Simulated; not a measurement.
MgS:
```xyz
2
Lattice="0.0000 2.8487 2.8487 2.8487 0.0000 2.8487 2.8487 2.8487 0.0000" Properties=species:S:1:pos:R:3 pbc="T T T"
S      4.2731     4.2731     4.2731
Mg     0.0000     0.0000     0.0000
```

Relaxed with PBE.

Task: Give the Bader charges and basin volumes of the independent atoms, PBE in a plane-wave PAW code.

Result: 

| atom | Bader charge (e) | Bader volume (Å³) |
|---|---|---|
| S1 | -1.63 | 39.4 |
| Mg2 | +1.63 | 6.8 |

Space group F-43m (zinc blende). A made-up cell: these elements were put on the sites of a structure type; the Crystallography Open Database copy checked does not list it. COD files the formula under space group No. 225. Whether it is the stable phase at ambient conditions was not checked. The PBE relaxation kept the symmetry of its start; whether a distortion lowers the energy is not shown.

Potentials: the later of the program's two PAW sets.
